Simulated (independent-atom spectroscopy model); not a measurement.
X-ray fluorescence of La₂H₅

Material: La₂H₅, density 5.329 g/cm³ (from a DFT-relaxed cell). Simulated primary fluorescence of a thick homogeneous sample (Sherman equation, xraylib cascade cross sections); no secondary enhancement or detector response. Only a fixed set of main lines is modelled (Kα, Kβ; from Sc Lℓ, Lη, Lα, Lβ1-4,6,15, Lγ1-3; from Gd Mα and Mβ, which are rough), and Siegbahn partners within 80 eV are merged at their weighted mean. Lines under 1 keV or 0.3 % are left out.

Conditions: 22.163 keV photons, incidence 30°, take-off 60° from the surface.

```tsv
energy (keV)	assignment	relative intensity	depth (μm)
4.121	La Lℓ	3.0	3.6
4.529	La Lη	1.6	4.5
4.649	La Lα1,2	100.0	4.7
5.042	La Lβ1	71.3	5.6
5.062	La Lβ4	18.5	5.7
5.143	La Lβ3	29.3	5.9
5.212	La Lβ6	1.1	6.1
5.384	La Lβ2,15	22.5	6.5
5.792	La Lγ1	6.4	3.0
6.069	La Lγ2,3	4.9	2.5
```

The depth is the 1/e sampling depth of each line in this geometry.

No peak is listed for H: its lines are not excited, lie outside the range or fall under the cut.
